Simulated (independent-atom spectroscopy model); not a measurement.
Calculated for a thin film: kinematic factor at the mean atomic weight, Rutherford cross section in the laboratory frame with L'Ecuyer screening, area = atoms × cross section. Energy loss, isotope splitting and nuclear resonances are left out, resolution is ideal, and atoms about as light as the ion give no peak. Conditions: 2 MeV ⁴He ions, scattering angle 170°.

Question: Which composition gives this spectrum?

| energy (keV) | relative intensity |
| --- | --- |
| 725 | 1.3 |
| 1275 | 6.5 |
| 1814 | 100.0 |

In this model the signal per atom, relative to the largest, is 0.0131 for the peak at 725, 0.0655 for the peak at 1275, 1.00 for the peak at 1814.

A. Dy₂Cl₂O
B. DyClO
C. Dy₂Cl₃O₂
D. Dy₂ClO

Answer: B. Assignments: 725 O, 1275 Cl, 1814 Dy. Intensity over signal per atom gives O 1.3/0.0131 ≈ 100, Cl 6.5/0.0655 ≈ 100, Dy 100.0/1.00 ≈ 100, in the ratio 1 : 1 : 1.
